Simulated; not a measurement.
ThSb (CuPt-type structure)

The computed numbers are results of LDA, scalar-relativistic (no spin polarisation) in a plane-wave PAW code at 420 eV, 8×8×8 k-mesh, Gaussian smearing of 0.05 eV; PAW files: the program's generated set soft_2.

```
Th Sb
1.0
     2.20967    1.27575    3.62710
    -2.20967    1.27575    3.62710
     0.00000   -2.55151    3.62710
Th Sb
1 1
Cartesian
  0.0000 0.0000 5.4406
  0.0000 0.0000 0.0000
```

This is a trial structure: such lanthanide and actinide compounds mostly take the rock-salt structure.

The cell above was scaled in volume, and shape and atoms were relaxed at each volume within its symmetry. Energies are counted from the cell above.

Cell and atoms are those of this level's equilibrium.

```
V (Å³/atom)  ΔE (meV/atom)  P from the stress (GPa)
     29.447          14.09                     3.93
     30.061           3.18                     1.80
     30.674           0.00                    -0.11
     31.288           3.75                    -1.82
     31.901          13.73                    -3.36
```

**Question.** Do the energies and the pressures agree? Compare −ΔE/ΔV between neighbouring points (1 meV/Å³ = 0.1602 GPa) with the mean of their pressures.

**Answer.** 
| interval (Å³/atom) | −ΔE/ΔV (GPa) | mean P (GPa) |
| --- | --- | --- |
| 29.45 to 30.06 | 2.8 | 2.9 |
| 30.06 to 30.67 | 0.8 | 0.8 |
| 30.67 to 31.29 | -1.0 | -1.0 |
| 31.29 to 31.90 | -2.6 | -2.6 |
They differ by 0.02 GPa at most.

**Question.** What do the two routes give for V0, B0 and B0′?

**Answer.** A third-order Birch–Murnaghan fit of the energies: V0 = 30.64 Å³/atom, B0 = 91 GPa, B0′ = 4.4. A polynomial of P in ln V, with B = −dP/d ln V at P = 0: V0 = 30.64 Å³/atom, B0 = 91 GPa, B0′ = 4.4.

B0·V0 = 90.9 GPa × 30.64 Å³ = 17.38 eV/atom sets the scale: near the minimum ΔE ≈ ½ B0 V0 x², with x = V/V0 − 1, and a pressure of 0.9 GPa squeezes the volume by about 1 %. At the ends of the curve: x = −3.9 % predicts 13.1 meV/atom and the run gives 14.1; x = +4.1 % predicts 14.8 meV/atom and the run gives 13.7. Compression costs more and expansion less than the parabola says, since the crystal stiffens as it shrinks; B0′ measures that.

These numbers lack spin–orbit coupling. The cell is a metal with an odd number of electrons, and spin polarisation wasn't tried.

Wall-clock times with 2 atoms in the input, where recorded: LDA fixed-volume relaxation (4 runs), 4.2 to 5 s each; LDA single point, 6.8 s. They ran on 4 threads (processor not recorded). Each time covers all that its run computed. The program was a development build.
